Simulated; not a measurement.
The calculation used DFT PBE, scalar-relativistic, plane waves, PAW. Settings: cutoff 420 eV, Γ-centred meshes spaced at most about 0.3 Å⁻¹, and about 0.25 Å⁻¹ or finer for metals (2π included), Gaussian smearing. Collinear spin in cells that started with moments and kept them past the coarse steps, no spin elsewhere.

These are static total energies at zero pressure. All come from trial cells, and lower structures may exist.

**Question.** These unrelaxed guesses for TiAlNi are each relaxed within their symmetry. Order them by the energy at which they end, lowest first.
A.

```
Ti Al Ni
1.0
     3.23343    0.00000    0.00000
     0.00000    3.23343    0.00000
     0.00000    0.00000    4.37331
Ti Al Ni
1 1 1
Cartesian
  0.0000 0.0000 2.1867
  0.0000 0.0000 0.0000
  1.6167 1.6167 0.0000
```

B.

```
Ti Al Ni
1.0
     2.01303   -2.46027    0.00000
     2.01303    2.46027    0.00000
     0.00000    0.00000    4.85539
Ti Al Ni
1 1 1
Direct
  0.00000 0.00000 0.50000
  0.00000 0.00000 0.00000
  0.50000 0.50000 0.50000
```

**Answer.** A (ends in P4/mmm, 0 meV/atom), B (ends in P4/mmm, 188 meV/atom). Even the lowest end lies +0.43 eV/atom against the elements.

Another magnetic order may lie lower. Cells relaxed within their symmetry can be saddle points. Some types were kept out of the candidates beforehand, so the set may lack a known form.

Wall times with 3 atoms in the input, where recorded: PBE single point, 6.3 s; PBE cell relaxation (2 runs), 31 to 73 s each. They ran on one thread of Intel Xeon Platinum 8488C (Sapphire Rapids). This isn't a like-for-like benchmark. The hosts were shared, so the times are rough. The program was a development build.
